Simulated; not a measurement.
The relaxed structure here is a generated cell of Ta: the first start was made by a random draw of sites in a space group, and the end was not matched to a known phase here, so it may be hypothetical. Known forms of Ta include space group No. 229.

One stationary structure of Ta. Space group Pm-3m (No. 221). Calculation: PBEsol (plane waves to 420 eV, PAW, scalar-relativistic).

```xyz
4
Lattice="4.9023 0.0000 0.0000 0.0000 4.9023 0.0000 0.0000 0.0000 4.9023" Properties=species:S:1:pos:R:3 pbc="T T T"
Ta     2.4511     0.0000     0.0000
Ta     0.0000     2.4511     0.0000
Ta     0.0000     0.0000     2.4511
Ta     0.0000     0.0000     0.0000
```

| Property | Result |
|---|---|
| Volume per atom | 29.45 Å³ |
| Band gap | no gap (metallic) |
| Density of states at the Fermi level | about 2.8 states/eV/atom (0.05 eV Fermi–Dirac broadening, 10×10×10 k-mesh) |
| Shortest distances | Ta–Ta 2.45 Å |
| k-mesh | 10×10×10 |

Band energies at high-symmetry points (eV from the Fermi level; labels of this space group; no spin-orbit coupling), from −5 eV up to 1.0 eV:

```json
[
 {"point": "Γ", "energies": "-3.71 -3.71 -3.71 -3.28 -3.28 -1.99 -1.05 -1.05"},
 {"point": "X", "energies": "-3.60 -3.12 -2.64 -2.64 -2.59 -1.47 -0.26 -0.18 -0.18 -0.01"},
 {"point": "M", "energies": "-4.11 -2.43 -2.43 -2.38 -2.38 -1.60 -0.83 -0.66 -0.16 -0.16 -0.06 0.66"},
 {"point": "R", "energies": "-2.47 -2.47 -2.47 -1.29 -0.82 -0.82 -0.82 -0.49 -0.02 -0.02 -0.02"}
]
```

No spin polarisation in the result. A magnetic state may lie lower.

The run could not lose the symmetry of its start, so the end can be a saddle point.

All atoms sit on sites fixed by symmetry, so only the cell could relax.
